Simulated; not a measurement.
The end point of a relaxation of Zr. All values below come from r2SCAN (plane waves to 500 eV, PAW, scalar-relativistic).

```cif
data_Zr2
_chemical_formula_sum 'Zr2'
_space_group_name_H-M_alt 'P 1'
_space_group_IT_number 1
_cell_length_a 3.24588
_cell_length_b 3.24588
_cell_length_c 5.15120
_cell_angle_alpha 90.000
_cell_angle_beta 90.000
_cell_angle_gamma 120.000
loop_
_space_group_symop_operation_xyz
  'x, y, z'
loop_
_atom_site_label
_atom_site_type_symbol
_atom_site_fract_x
_atom_site_fract_y
_atom_site_fract_z
_atom_site_occupancy
Zr1 Zr 0.66667 0.33333 0.75000 1
Zr2 Zr 0.33333 0.66667 0.25000 1
```

### Question
Find the space group and the Wyckoff positions (tolerance 0.01 Å).

### Answer
Space group P6₃/mmc (No. 194); a = 3.246 Å, b = 3.246 Å, c = 5.151 Å, α = 90.00°, β = 90.00°, γ = 120.00°

```json
[
 {"atom": "Zr", "site": "2c", "symmetry": "-6m2", "x": "0.3333", "y": "0.6667", "z": "0.2500"}
]
```

This is the hcp (Mg type).

### Question
Give the shortest distances between elements (the closest pairs, up to four, under 3.6 Å).

### Answer
Zr–Zr 3.19 Å.

* **Volume per atom**: 23.50 Å³
* **Band gap**: zero (metallic)
* **Density of states at the Fermi level**: about 0.74 states/eV/atom (0.05 eV Fermi–Dirac broadening, 16×16×9 k-mesh)

No spin polarisation in the result.

The run could not lose the symmetry of its start.

It was reached from a disturbed copy of a P6/mmm (No. 191) cell (AFLOW prototype A_hP1_191_a (A_f, as in Sn)), against which it lies -0.40 eV/atom.
